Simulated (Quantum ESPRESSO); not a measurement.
## Quadrupole interaction in Li$_{4}$C$_{2}$SO$_{5}$ (changed cell)

```yaml
crystal:
  lattice:
    - [4.88752, -0.25661, 0.00000]
    - [-2.66599, 4.61764, 0.00000]
    - [0.00000, 0.00000, 5.68876]
  atoms:
    - { symbol: Li, position: [0.62094, 0.38327, 0.50584] }
    - { symbol: Li, position: [0.37906, 0.76233, 0.50584] }
    - { symbol: Li, position: [0.37906, 0.76233, 0.99416] }
    - { symbol: Li, position: [0.62094, 0.38327, 0.99416] }
    - { symbol: C, position: [0.00000, 0.92081, 0.75000] }
    - { symbol: C, position: [0.00000, 0.98623, 0.25000] }
    - { symbol: S, position: [0.00000, 0.31629, 0.25000] }
    - { symbol: O, position: [0.00000, 0.67305, 0.75000] }
    - { symbol: O, position: [0.72379, 0.89765, 0.75000] }
    - { symbol: O, position: [0.27376, 0.00734, 0.25000] }
    - { symbol: O, position: [0.72624, 0.73359, 0.25000] }
    - { symbol: O, position: [0.27621, 0.17385, 0.75000] }
```
The cell was made here from a computed Materials Project entry: one of 6 O replaced by S, cell and atoms relaxed (PBE without dispersion, pw.x of a modified build of Quantum ESPRESSO, symmetry kept). The parent is Li2CO3 in P6₃/mcm; whether this form has been observed was not checked. The swapped cell is a model, not a known phase. Stability against distortions was not tested.

Convention: |Vzz| is the largest principal value, η_Q = (Vxx − Vyy)/Vzz, |C_Q| = |eQVzz/h|. Cores are frozen. Against all-electron runs on small test molecules, this scheme's |Vzz| missed by +9 % on C, −3 % on S, −2 to +6 % on O. Where η passes 0.9 the sign of Vzz means little. Static lattice: thermal averaging is not included.

Quadrupole moments taken as inputs (sizes, barn, from the tables of PySCF and pymatgen): ⁷Li 0.0401, ³³S 0.0678, ¹⁷O 0.0256.

Problem. What do the calculations give at each independent site (field gradients by PBE PAW (JTH datasets; density from pw.x of Quantum ESPRESSO, gradients reconstructed from it by a script), 22.5 Ha, k-mesh 6×6×4 through Γ)?

Solution. 
```json
[
 {"site": "Li (atoms 1, 2, 3, 4)", "site symmetry": "1", "Vzz (a.u.)": "under 0.02", "η_Q": "–", "∣C_Q∣ (MHz)": "under 0.19 (⁷Li)"},
 {"site": "C1 (atom 5)", "site symmetry": "mm2", "Vzz (a.u.)": "0.379", "η_Q": "0.15", "∣C_Q∣ (MHz)": "–"},
 {"site": "C2 (atom 6)", "site symmetry": "mm2", "Vzz (a.u.)": "0.409", "η_Q": "0.02", "∣C_Q∣ (MHz)": "–"},
 {"site": "S (atom 7)", "site symmetry": "mm2", "Vzz (a.u.)": "2.095", "η_Q": "0.49", "∣C_Q∣ (MHz)": "33.4 (³³S)"},
 {"site": "O1 (atom 8)", "site symmetry": "mm2", "Vzz (a.u.)": "1.212", "η_Q": "0.91", "∣C_Q∣ (MHz)": "7.29 (¹⁷O)"},
 {"site": "O2 (atoms 9, 12)", "site symmetry": "m", "Vzz (a.u.)": "-1.307", "η_Q": "0.96", "∣C_Q∣ (MHz)": "7.86 (¹⁷O)"},
 {"site": "O3 (atoms 10, 11)", "site symmetry": "m", "Vzz (a.u.)": "-1.248", "η_Q": "0.77", "∣C_Q∣ (MHz)": "7.50 (¹⁷O)"}
]
```
